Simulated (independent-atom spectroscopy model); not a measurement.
**X-ray fluorescence of KEuPdO₃**

Material: KEuPdO₃, density 6.32 g/cm³ (from a cell in the Crystallography Open Database). Simulated primary fluorescence of a thick homogeneous sample (Sherman equation, xraylib cascade cross sections); no secondary enhancement or detector response. Only a fixed set of main lines is modelled (Kα, Kβ; from Sc Lℓ, Lη, Lα, Lβ1-4,6,15, Lγ1-3; from Gd Mα and Mβ, which are rough), and Siegbahn partners within 80 eV are merged at their weighted mean. Lines under 1 keV or 0.3 % are left out.

Conditions: 12 keV photons, incidence 45°, take-off 45° from the surface.

```
energy (keV)  assignment  relative intensity  depth (μm)
       2.838    Pd Lα1,2                 4.9         1.2
       2.990      Pd Lβ1                 2.2         1.3
       3.062    Pd Lβ3,4                0.92         1.4
       3.172   Pd Lβ2,15                0.51         1.5
       3.313     K Kα1,2                 6.4         1.2
       3.590     K Kβ1,3                0.77         1.2
       5.177       Eu Lℓ                 3.2         2.3
       5.817       Eu Lη                 1.6         2.9
       5.843    Eu Lα1,2               100.0         2.9
       6.438      Eu Lβ4                 9.4         3.5
       6.457      Eu Lβ1                70.7         3.5
       6.571      Eu Lβ3                14.1         3.6
       6.617      Eu Lβ6                 1.2         3.6
       6.844   Eu Lβ2,15                22.4         3.9
       7.484      Eu Lγ1                11.4         3.2
       7.784    Eu Lγ2,3                 4.8         3.0
```

The depth is the 1/e sampling depth of each line in this geometry.

Task: How do the shares of the listed intensity compare with the atomic fractions?

Result: Eu: 93.8 % of the intensity, 16.7 % of the atoms; Pd: 3.3 % of the intensity, 16.7 % of the atoms; K: 2.8 % of the intensity, 16.7 % of the atoms. Excitation, fluorescence yield and absorption in the matrix differ from line to line. No peak is listed for O (not excited, outside the range or under the cut).
